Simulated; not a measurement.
Given:

AlPd (CsCl type, space group No. 221), a = 3.042 Å, b = 3.042 Å, c = 3.042 Å, α = 90.00°, β = 90.00°, γ = 90.00°.

This is the PBEsol-relaxed structure.

### Question
All from PBEsol (plane waves, PAW), unless another level is named. Give the Poisson's ratio.

### Answer
0.35.

### Question
Next, the highest zone-centre frequency?

### Answer
238 cm^-1.

Space group Pm-3m (CsCl type). The start of the workflow was typed in or built on a structure type; the Crystallography Open Database copy checked does not list it. Whether it is the stable phase at ambient conditions was not checked. The cell was relaxed with PBEsol under the symmetry of its start; whether a distortion lowers the energy is not shown. No spin polarisation was allowed. As this level gives no gap, phonon frequencies hold no LO–TO term and depend on the k-mesh and smearing (Fermi–Dirac, 0.1 eV here).

Potentials: the later of the program's two PAW sets.
